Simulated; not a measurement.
SnSe:
```cif
data_Se4Sn4
_chemical_formula_sum 'Sn4 Se4'
_space_group_name_H-M_alt 'Cmcm'
_space_group_IT_number 63
_space_group_name_Hall '-C 2c 2'
_cell_length_a 3.87443
_cell_length_b 11.58196
_cell_length_c 6.04928
_cell_angle_alpha 90.000
_cell_angle_beta 90.000
_cell_angle_gamma 90.000
loop_
_space_group_symop_operation_xyz
  'x, y, z'
  '-x, -y, -z'
  '-x, -y, z+1/2'
  'x, y, -z+1/2'
  'x, -y, -z'
  '-x, y, z'
  '-x, y, -z+1/2'
  'x, -y, z+1/2'
  'x+1/2, y+1/2, z'
  '-x+1/2, -y+1/2, -z'
  '-x+1/2, -y+1/2, z+1/2'
  'x+1/2, y+1/2, -z+1/2'
  'x+1/2, -y+1/2, -z'
  '-x+1/2, y+1/2, z'
  '-x+1/2, y+1/2, -z+1/2'
  'x+1/2, -y+1/2, z+1/2'
loop_
_atom_site_label
_atom_site_type_symbol
_atom_site_symmetry_multiplicity
_atom_site_Wyckoff_symbol
_atom_site_fract_x
_atom_site_fract_y
_atom_site_fract_z
_atom_site_occupancy
Sn1 Sn 4 c 0.00000 0.15574 0.75000 1
Se1 Se 4 c 0.00000 0.18116 0.25000 1
```
(The calculation used a cell of 4 atoms; values per cell refer to that cell.)

Relaxed at zero pressure with DFT-r²SCAN+D4 with PAW potentials.

**Question.** The volume is raised by 6 % and shape and atoms relax at that volume. What pressure results, and how do the axes share the change?

**Answer.** -0.6 GPa; a 0.7 %, b 4.6 %, c 0.7 %; the energy rises by 4 meV/atom.

**Question.** Give the new structure.

**Answer.** 
Space group Cmcm (No. 63); a = 3.900 Å, b = 12.114 Å, c = 6.090 Å, α = 90.00°, β = 90.00°, γ = 90.00°

```json
[
 {"atom": "Sn", "site": "4c", "symmetry": "m2m", "x": "0.0000", "y": "0.1604", "z": "0.7500"},
 {"atom": "Se", "site": "4c", "symmetry": "m2m", "x": "0.0000", "y": "0.1846", "z": "0.2500"}
]
```

The phase is kept; no other phase was compared at this pressure.

This is a known high-temperature phase of the composition, computed here at zero pressure and temperature. The r²SCAN+D4 relaxation kept the symmetry of its start. At this level the phase is dynamically unstable (imaginary phonons). Spin–orbit coupling is left out wherever it is not named.

Potentials: the later of the program's two PAW sets.
